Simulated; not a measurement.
A scan (energy against volume; even scaling of the relaxed cell, symmetry kept) gave these values. Computed with r2SCAN (plane waves to 500 eV, PAW, scalar-relativistic).

| Quantity | Result |
|---|---|
| Bulk modulus B₀ (third-order Birch-Murnaghan fit) | 44.1 GPa |
| Pressure derivative B₀′ (fit) | 4.4 |
| Equilibrium volume of the fit | 32.31 Å³/atom |

Task: Of these crystals, all scanned alike, which one is it?
A) GaAs (zinc blende)
B) SnTe (rock salt)
C) Cs₂AgBiBr₆ (double-perovskite type, space group Fm-3m)
D) hypothetical WGe₂ (fluorite type, space group Fm-3m)

Result: B, SnTe (rock salt). The others have, for the bulk modulus: GaAs 72.2 GPa, Cs2AgBiBr6 24.4 GPa, WGe2 129 GPa

All were relaxed with their symmetry unable to fall. Spin-orbit coupling is left out. WGe2 is run without spin polarisation. WGe2 was placed on the fluorite prototype; in this space group it isn't among the measured cells at hand, so it is a hypothetical phase, unless it forms under other conditions.

(A scan under strain: stresses follow from slopes of the energy per volume, elastic moduli from its curvatures.)
